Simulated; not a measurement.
### Question
Each is relaxed and computed with plane-wave PAW r²SCAN. Which is the only one with a gap?
A) CoSi2, fluorite or antifluorite type
B) LiCoAs, P4/nmm (Li on 2c, Co on 2a, As on 2c)
C) CoCl2, R-3m (Co on 3a, Cl on 6c)
D) Lu2C, R-3m (Lu on 6c, C on 3b)

### Answer
C, CoCl2, R-3m (Co on 3a, Cl on 6c). CoCl2: gap 1.55 eV (indirect); CoSi2: metal; Lu2C: metal; LiCoAs: metal. Spin orders computed, not proven ground states: CoCl2, R-3m (Co on 3a, Cl on 6c) ferromagnetic. Standing as an ambient phase not checked: CoCl2, R-3m (Co on 3a, Cl on 6c); Lu2C, R-3m (Lu on 6c, C on 3b); LiCoAs, P4/nmm (Li on 2c, Co on 2a, As on 2c). Began spin-polarised and lost the moments: CoSi2, fluorite or antifluorite type. Weakly bound layers, chains or molecules computed without a dispersion correction, so cells and soft constants are ill determined: CoCl2, R-3m (Co on 3a, Cl on 6c). All cells were relaxed under the symmetry of their starts (and spin orders); stability against distortions was not tested throughout. Rows with no word on spin ran without spin polarisation. Spin–orbit coupling is left out wherever it is not named.

Potentials: the later of the program's two PAW sets.
